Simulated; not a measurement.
BeAg:
```cif
data_AgBe
_chemical_formula_sum 'Be1 Ag1'
_space_group_name_H-M_alt 'P 1'
_space_group_IT_number 1
_cell_length_a 2.90943
_cell_length_b 2.90943
_cell_length_c 2.90943
_cell_angle_alpha 90.000
_cell_angle_beta 90.000
_cell_angle_gamma 90.000
loop_
_space_group_symop_operation_xyz
  'x, y, z'
loop_
_atom_site_label
_atom_site_type_symbol
_atom_site_fract_x
_atom_site_fract_y
_atom_site_fract_z
_atom_site_occupancy
Be1 Be 0.00000 0.00000 0.00000 1
Ag1 Ag 0.50000 0.50000 0.50000 1
```

Relaxed with PBEsol.

Question: Decompose the optical modes at the zone centre into irreducible representations, and say which are infrared and Raman allowed.

Answer: Point group m-3m: Γ_opt = T1u. Infrared: T1u. Raman: none.

Question: Assign frequencies (DFPT, the unnamed program at the PBEsol level (PAW)).

Answer: T1u 344 cm⁻¹.

Space group Pm-3m (CsCl type). The start of the workflow was typed in or built on a structure type; neither database checked (COD, Materials Project) lists it. Whether it is the stable phase at ambient conditions was not checked. The PBEsol relaxation kept the symmetry of its start; of distortions, only those at the zone centre were tested. No spin polarisation was allowed. As this level gives no gap, phonon frequencies hold no LO–TO term and depend on the k-mesh and smearing (Fermi–Dirac, 0.1 eV here).

Potentials: the earlier of the program's two PAW sets. The files were generated under PBE; for other functionals the program regenerates the frozen cores, and for LDA and PBEsol the local potential too.
